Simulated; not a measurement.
A starting guess for GeB2Mo2:

```yaml
crystal:
  lattice:
    - [2.96130, 0.00000, 0.00000]
    - [-1.48065, 2.56456, 0.00000]
    - [0.00000, 0.00000, 7.63180]
  atoms:
    - { symbol: Mo, position: [0.33333, 0.66667, 0.69940] }
    - { symbol: Mo, position: [0.33333, 0.66667, 0.30060] }
    - { symbol: Ge, position: [0.00000, 0.00000, 0.00000] }
    - { symbol: B, position: [0.00000, 0.00000, 0.50000] }
    - { symbol: B, position: [0.66667, 0.33333, 0.50000] }
```

**Question.** What pressure and largest force component does PBE (plane waves, PAW) find here?

**Answer.** 8.4 GPa and 1.58 eV/Å.

**Question.** Cell and atoms are relaxed under the start's symmetry. What changes?

**Answer.** The volume grows by 0.6 % and the energy changes by -123 meV/atom; space group P-6m2. Structure at the end of this first relaxation, on a coarse k-mesh:
```yaml
crystal:
  lattice:
    - [3.12522, 0.00000, 0.00000]
    - [-1.56261, 2.70652, 0.00000]
    - [0.00000, 0.00000, 6.89304]
  atoms:
    - { symbol: Mo, position: [0.33333, 0.66667, 0.71501] }
    - { symbol: Mo, position: [0.33333, 0.66667, 0.28499] }
    - { symbol: Ge, position: [0.00000, 0.00000, 0.00000] }
    - { symbol: B, position: [0.00000, 0.00000, 0.50000] }
    - { symbol: B, position: [0.66667, 0.33333, 0.50000] }
```

The start of the workflow was typed in or built on a structure type; neither database checked (COD, Materials Project) lists it. Its standing as an ambient phase is unchecked. Symmetry was held in the PBE relaxation; whether a distortion lowers the energy is not shown. The run is not spin-polarised.

Potentials: the earlier of the program's two PAW sets.
